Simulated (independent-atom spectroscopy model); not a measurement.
## Electron backscattering and penetration of In₃Te₃I

Material: In₃Te₃I, density 5.276 g/cm³ (from a DFT-relaxed cell). Monte Carlo simulation with 6000 electron tracks, free-atom Dirac elastic cross sections and the Joy-Luo stopping power; no straggling, secondaries or channelling.

Input settings:

```yaml
task: "sem"
elements: ["In", "Te", "I"]
counts: [3, 3, 1]
density: 5.276   # g/cm^3
beam_energy: [2, 5, 25]   # keV
tilt: 0   # deg
```

Beam tilt 0° from the normal.

```
beam (keV)  backscatter coefficient  mean exit energy / beam energy  depth holding 99 % of tracks (nm)  median deposition depth (nm)  radius holding 90 % of exits (nm)
         2                     0.40                            0.72                                 63                            18                                 27
         5                     0.40                            0.73                                220                            63                                110
        25                     0.41                            0.74                               2600                           780                               1400
```

Run: 1.2 s of CPU time on 1 thread of Intel(R) Xeon(R) Processor @ 2.60GHz (shared host), peak memory 0.87 GiB.
